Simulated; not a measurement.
Task: BaTiO₃ in space group Amm2 (No. 38; Ba on 2a, Ti on 2b, O on 4e, O on 2a) is relaxed with PBE (plane waves, PAW). What lattice parameters of the conventional cell result?

Result: a = 3.972 Å, b = 5.782 Å, c = 5.832 Å.

Task: Give the free coordinates with the occupied sites.

Result: In one choice of origin and axes:

```
atom  site  symmetry       x       y       z
----  ----  --------  ------  ------  ------
Ba      2a       mm2  0.0000  0.0000  0.9917
Ti      2b       mm2  0.5000  0.5000  0.9755
O       4e       m..  0.5000  0.2416  0.2685
O       2a       mm2  0.0000  0.0000  0.5160
```

Task: Is it a metal or does it have a gap at this level?

Result: A gap of 2.39 eV, indirect.

This is a known low-temperature phase of the composition, computed here at zero pressure and temperature. The cell was relaxed with PBE under the symmetry of its start; whether a distortion lowers the energy is not shown. No spin polarisation was allowed. Spin–orbit coupling is left out wherever it is not named.

Potentials: the later of the program's two PAW sets.
